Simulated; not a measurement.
**Scan of one atom of the cell for SnS2 (CdI2 type)**

SnS₂ (CdI2 type)

```
SnS2
1.0
    7.25193     0.00000     0.00000
   -1.81298     3.14018     0.00000
    0.00000     0.00000     5.57353
Sn S
2 4
Direct
  0.00000   0.00000   0.00000
  0.50000   0.00000   0.00000
  0.16667   0.66667   0.26441
  0.66667   0.66667   0.26441
  0.33333   0.33333   0.73559
  0.83333   0.33333   0.73559
```

Scan: atom 1 (Sn, nearest neighbour S at 2.560 Å; its periodic images, 3.6 Å or more away, move with it) is displaced along Cartesian [111], direction (0.577, 0.577, 0.577) in Cartesian axes, by s. The other atoms stay.

Calculation: PBEsol-D3(BJ) (plane waves to 420 eV, PAW, scalar-relativistic). k mesh 9×9×5 (Γ-centred), Fermi-Dirac smearing 0.05 eV. E stands for the smeared free energy. Compression counts positive. F∥ is the force on the atom along that direction. F⊥ is the part of the force across the line. SnS2 was relaxed with its symmetry unable to fall. The PAW data are the program's earlier set. ΔE is measured from the undisplaced structure.

```tsv
s (Å)	ΔE (meV/cell)	|F⊥| (eV/Å)	P (GPa)	F∥ (eV/Å)
-0.260	490	0.294	1.27	3.799
-0.208	313	0.263	0.81	3.022
-0.156	175	0.218	0.46	2.256
-0.104	78	0.156	0.21	1.499
-0.052	19	0.081	0.05	0.748
0.000	0	0.000	0.00	0.000
0.052	19	0.081	0.05	-0.748
0.104	78	0.156	0.21	-1.499
0.156	175	0.218	0.46	-2.256
0.208	313	0.263	0.81	-3.022
0.260	490	0.294	1.27	-3.799
```

Read from the data:

```
Quantity                                                                                                                                          Value
--------------------------------------------------------  ---------------------------------------------------------------------------------------------
Energy at s = 0.260 Å                                                                                                                      490 meV/cell
Force along the line at s = -0.260 Å                                                                                                          3.80 eV/Å
Symmetry of the curve                                                                                                     even: the same for both signs
Shape of the curve                                                                       a single well with its minimum at or next to zero displacement
Force constant k = d²E/ds² at s = 0 (finite differences)                                                                                     14.4 eV/Å²
Harmonic estimate at the end of the scan                  ½ks² = 486 meV/cell against the computed 490 meV/cell, so the well is close to harmonic there
```

The 11 points together took very roughly 13 core-minutes.

(For displaced atoms, the force is minus the slope of the energy, and its curvature is a force constant, which sets phonon frequencies.)
